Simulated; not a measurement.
BeS (zinc blende, space group No. 216) at seven volumes, the unnamed program at the PBE level (PAW), scaled uniformly. One row is withheld.

```
V (Å³/atom)  P (GPa)  gap on the k-mesh (eV)
-----------  -------  ----------------------
13.186         10.48                    2.92
13.621          6.47                    3.00
14.056          3.01                    3.08
14.491          0.01                    3.15
14.925             ?                       ?
15.360         -4.84                    3.26
15.795         -6.79                    3.31
```

Fit the shown pressures and predict the withheld one.

P = (3/2)B₀(x^(7/2) − x^(5/2))[1 + (3/4)(B′ − 4)(x − 1)] with x = (V₀/V)^(2/3). Least squares on the six rows gives V₀ = 14.492 Å³/atom, B₀ = 92.8 GPa, B′ = 3.77. At V = 14.925, x = 0.9806 and P = -2.58 GPa. The run itself gave -2.59 GPa.

Do the same for the gap.

A parabola in y = ln(V/V₀) gives E_g = 3.15 + (2.1)y + (-3)y² eV; at y = 0.0294 that is 3.21 eV. The run gave 3.21 eV.

Space group F-43m (zinc blende). The cell was relaxed with PBE under the symmetry of its start; phonons on a q-mesh show no instability.

Potentials: the later of the program's two PAW sets.
